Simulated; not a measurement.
Crystals of one structure type (Cu3Au type) and one family of elements, relaxed and computed with r²SCAN (plane waves, PAW).

```csv
crystal,V (Å³/atom),B₀ by P(V) fit (GPa)
ScAl3,17.05,93.7
YIn3,24.58,?
La3Tl,32.55,39.8
La3In,32.69,39.1
```

**Question.** Fit a straight line to ln B₀ against ln V and predict the withheld value.

**Answer.** Least squares on the 3 shown rows: ln B₀ = -1.33 × ln V + (8.311), with a scatter of 1 %. For YIn3 this gives 57.5. The run itself gave 61.8. The small scatter is no measure of the line's reliability: two of the three rows lie at nearly the same volume, so the line passes close to all of them almost by construction. The miss therefore doesn't show that YIn3 is unusual.

Standing as an ambient phase not checked: YIn3, Cu3Au type; La3Tl, Cu3Au type; La3In, Cu3Au type. All cells were relaxed under the symmetry of their starts (and spin orders); stability against distortions was not tested throughout. Rows with no word on spin ran without spin polarisation. Scalar-relativistic: spin–orbit coupling is off unless named, which matters more the heavier the elements.

Potentials: the later of the program's two PAW sets.
